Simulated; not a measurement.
WN:
Space group P-6m2 (No. 187); a = 2.8648 Å, b = 2.8648 Å, c = 2.9078 Å, α = 90.00°, β = 90.00°, γ = 120.00°

| atom | site | symmetry | x | y | z |
|---|---|---|---|---|---|
| N | 1a | -6m2 | 0.0000 | 0.0000 | 0.0000 |
| W | 1d | -6m2 | 0.3333 | 0.6667 | 0.5000 |

Relaxed at zero pressure with the unnamed program at the PBE level (PAW).

Problem. The volume is lowered by 3 % and shape and atoms relax at that volume. What pressure results, and how do the axes share the change?

Solution. 12.2 GPa; a -1.1 %, b -1.1 %, c -0.9 %; the energy rises by 11 meV/atom.

Problem. Give the new structure.

Solution. 
Space group P-6m2 (No. 187); a = 2.8336 Å, b = 2.8336 Å, c = 2.8831 Å, α = 90.00°, β = 90.00°, γ = 120.00°

```
atom  site  symmetry       x       y       z
----  ----  --------  ------  ------  ------
N       1a      -6m2  0.0000  0.0000  0.0000
W       1d      -6m2  0.3333  0.6667  0.5000
```

The phase is kept; no other phase was compared at this pressure.

The workflow started from an entry of the Crystallography Open Database (COD), which files this formula under 2 space groups. Its standing as an ambient phase is unchecked. The PBE relaxation kept the symmetry of its start; whether a distortion lowers the energy is not shown. The run is not spin-polarised. Spin–orbit coupling is left out wherever it is not named.

Potentials: the later of the program's two PAW sets.
